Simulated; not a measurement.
# Na4YZnP3O12: field gradients at two levels of theory

Cell: a Materials Project structure (computed, not necessarily an observed phase), taken as it stands.

```
Na Y Zn P O
1.0
     4.64955    2.68442    7.54088
    -4.64955    2.68442    7.54088
     0.00000   -5.36883    7.54088
Na Y Zn P O
8 2 2 6 24
Direct
  0.88494 0.62138 0.23421
  0.62138 0.23421 0.88494
  0.23421 0.88494 0.62138
  0.38494 0.73421 0.12138
  0.73421 0.12138 0.38494
  0.12138 0.38494 0.73421
  0.49317 0.49317 0.49317
  0.99317 0.99317 0.99317
  0.65154 0.65154 0.65154
  0.15154 0.15154 0.15154
  0.34383 0.34383 0.34383
  0.84383 0.84383 0.84383
  0.55587 0.95411 0.24560
  0.95411 0.24560 0.55587
  0.24560 0.55587 0.95411
  0.05587 0.74560 0.45411
  0.74560 0.45411 0.05587
  0.45411 0.05587 0.74560
  0.52407 0.11720 0.28014
  0.11720 0.28014 0.52407
  0.28014 0.52407 0.11720
  0.02407 0.78014 0.61720
  0.78014 0.61720 0.02407
  0.61720 0.02407 0.78014
  0.47701 0.89348 0.71691
  0.89348 0.71691 0.47701
  0.71691 0.47701 0.89348
  0.97701 0.21691 0.39348
  0.21691 0.39348 0.97701
  0.39348 0.97701 0.21691
  0.43262 0.22575 0.58353
  0.22575 0.58353 0.43262
  0.58353 0.43262 0.22575
  0.93262 0.08353 0.72575
  0.08353 0.72575 0.93262
  0.72575 0.93262 0.08353
  0.57792 0.78062 0.40608
  0.78062 0.40608 0.57792
  0.40608 0.57792 0.78062
  0.07792 0.90608 0.28062
  0.90608 0.28062 0.07792
  0.28062 0.07792 0.90608
```

Atoms are numbered from 1 in the order listed; like atoms form one site, named after its first atom.

First run. Method: Kohn–Sham DFT, PBE, plane waves and PAW, scalar-relativistic, 420 eV cutoff, Γ-centred 3×3×3 k-points, Fermi–Dirac smearing 0.02 eV.

| site | atom | V_zz (10²¹ V/m²) | η |
| --- | --- | --- | --- |
| Na1 | 1 | -0.70 | 0.72 |
| Na7 | 7 | -0.87 | 0.00 |
| Y | 9 | 5.15 | 0.00 |
| Zn | 11 | 2.72 | 0.00 |
| P | 13 | 0.83 | 0.74 |
| O19 | 19 | 10.28 | 0.19 |
| O25 | 25 | 8.30 | 0.09 |
| O31 | 31 | 9.17 | 0.15 |
| O37 | 37 | 8.73 | 0.13 |

Second run. The same atoms and settings, except that the functional is r2SCAN and the cutoff is 500 eV.

(1) What does the second run give?

Results:

(1) 

| site | atom | V_zz | η | change of V_zz |
| --- | --- | --- | --- | --- |
| Na1 | 1 | -0.73 | 0.65 | -0.03 |
| Na7 | 7 | -0.88 | 0.00 | -0.01 |
| Y | 9 | 5.20 | 0.00 | +0.05 |
| Zn | 11 | 2.73 | 0.00 | +0.01 |
| P | 13 | 0.92 | 0.64 | +0.09 |
| O19 | 19 | 10.25 | 0.18 | -0.03 |
| O25 | 25 | 8.33 | 0.10 | +0.03 |
| O31 | 31 | 9.30 | 0.16 | +0.13 |
| O37 | 37 | 8.86 | 0.14 | +0.13 |

The largest change of V_zz is on O37, from 8.73 to 8.86. In per cent, |V_zz| changes by +1 to +3 on Na, +1 on Y, 0 on Zn, +11 on P, 0 to +2 on O (all sites that start above 0.5).

Without spin–orbit coupling (the program notes it for Y) the gradients can shift by some per cent, and by up to a factor of two, as the program warns.
For the first run: The largest force is 0.3 eV/Å, so the atoms aren't at the calculated equilibrium and relaxing them would move these values.
For the second run: At this cell the principal stresses reach 5 GPa in size with r2SCAN, which can matter for small gradients. The largest force is 0.5 eV/Å, so the atoms aren't at the calculated equilibrium and relaxing them would move these values. With these PAW files V_zz is typically within 2 to 3 % of all-electron values, but misses above 10 % occur on Zn.

Of two timed runs behind this (inputs of 42 atoms), the shorter took 1.8 min of wall time and the longer 3.6 min, on one thread of Intel Xeon Platinum 8488C (Sapphire Rapids). Launch command: `dft run input.yaml --threads 1 --pin off --max-ram 2560MiB --backend cpu --events-out ev --progress --plain --runs-dir out`. The hosts were shared with other jobs. The program was a development build.
